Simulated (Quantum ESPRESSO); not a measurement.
K₂NaGaF₆, space group I4/mmm (No. 139):

```yaml
crystal:
  lattice:
    - [0.00000, 4.24430, 4.11823]
    - [4.24430, 0.00000, 4.11823]
    - [4.24430, 4.24430, 0.00000]
  atoms:
    - { symbol: K, position: [0.75000, 0.75000, 0.75000] }
    - { symbol: K, position: [0.25000, 0.25000, 0.25000] }
    - { symbol: Na, position: [0.50000, 0.50000, 0.50000] }
    - { symbol: Ga, position: [0.00000, 0.00000, 0.00000] }
    - { symbol: F, position: [0.77208, 0.22792, 0.22792] }
    - { symbol: F, position: [0.22792, 0.77208, 0.77208] }
    - { symbol: F, position: [0.22792, 0.77208, 0.22792] }
    - { symbol: F, position: [0.77208, 0.22792, 0.77208] }
    - { symbol: F, position: [0.23162, 0.23162, 0.76838] }
    - { symbol: F, position: [0.76838, 0.76838, 0.23162] }
```
The cell was made here from a computed Materials Project entry: strained by -2 % along the cube axis and by +1 % across it, atoms relaxed (PBE without dispersion, pw.x of a modified build of Quantum ESPRESSO, symmetry kept). The parent is K2NaGaF6 in Fm-3m; whether this form has been observed was not checked. Stability against distortions was not tested.

```json
[
 {"site": "K", "Wyckoff letter": "d", "site symmetry": "-4m2"},
 {"site": "Na", "Wyckoff letter": "b", "site symmetry": "4/mmm"},
 {"site": "Ga", "Wyckoff letter": "a", "site symmetry": "4/mmm"},
 {"site": "F1", "Wyckoff letter": "h", "site symmetry": "m2m"},
 {"site": "F2", "Wyckoff letter": "e", "site symmetry": "4mm"}
]
```

Cores are frozen. Against all-electron runs on small test molecules, this scheme's |Vzz| missed by −8 % on Ga, −6 to +4 % (−29 % in KF) on F. Na had no test against all-electron runs.

Question: Where does symmetry force the field gradient to vanish or to be axial, and what does the PAW reconstruction of the field gradient on a scalar-relativistic PBE ground state (Quantum ESPRESSO, JTH datasets) give?

Answer: 
```
site                                by symmetry  Vzz (a.u.)   η_Q
----  -----------------------------------------  ----------  ----
K     axial, η = 0 (an axis of order 3 or more)  under 0.02     –
Na    axial, η = 0 (an axis of order 3 or more)      -0.063  0.00
Ga    axial, η = 0 (an axis of order 3 or more)      -0.126  0.00
F1                                    η is free       0.908  0.04
F2    axial, η = 0 (an axis of order 3 or more)       0.929  0.00
```
